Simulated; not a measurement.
SrO (anti-NiAs type, P6_3/mmc: O on the Ni site, Sr on the As site) at seven volumes, HSE06 in a plane-wave PAW code, shape and atoms relaxed at each. One row is withheld.

```json
[
 {"V (Å³/atom)": "15.338", "P (GPa)": "10.25", "gap on the k-mesh (eV)": "4.67"},
 {"V (Å³/atom)": "15.843", "P (GPa)": "6.28", "gap on the k-mesh (eV)": "4.64"},
 {"V (Å³/atom)": "16.349", "P (GPa)": "?", "gap on the k-mesh (eV)": "?"},
 {"V (Å³/atom)": "16.855", "P (GPa)": "0.01", "gap on the k-mesh (eV)": "4.55"},
 {"V (Å³/atom)": "17.360", "P (GPa)": "-2.46", "gap on the k-mesh (eV)": "4.35"},
 {"V (Å³/atom)": "17.866", "P (GPa)": "-4.56", "gap on the k-mesh (eV)": "4.17"},
 {"V (Å³/atom)": "18.371", "P (GPa)": "-6.36", "gap on the k-mesh (eV)": "3.99"}
]
```

Task: Fit the shown pressures and predict the withheld one.

Result: Third-order Birch–Murnaghan: P = (3/2)B₀(x^(7/2) − x^(5/2))[1 + (3/4)(B′ − 4)(x − 1)] with x = (V₀/V)^(2/3). Least squares on the six rows gives V₀ = 16.856 Å³/atom, B₀ = 88.76 GPa, B′ = 4.26. At V = 16.349, x = 1.0206 and P = 2.89 GPa. The run itself gave 2.89 GPa.

Task: Do the same for the gap.

Result: A parabola in y = ln(V/V₀) gives E_g = 4.51 + (-4.0)y + (-25)y² eV; at y = -0.0305 that is 4.61 eV. The run gave 4.62 eV. The gap's slope changes sharply near V₀, which suggests that a different band edge takes over there. The parabola smooths over this kink, so its close match at this one volume is partly luck.

The first step of the workflow began from a Materials Project structure, measured or hypothetical; the Crystallography Open Database copy checked does not list it. It is not the phase usual at ambient conditions (space group No. 225). The cell was relaxed with HSE06 under the symmetry of its start; its stability against distortions is not shown here. Scalar-relativistic: spin–orbit coupling is off unless named, which matters more the heavier the elements.

Potentials: the later of the program's two PAW sets.
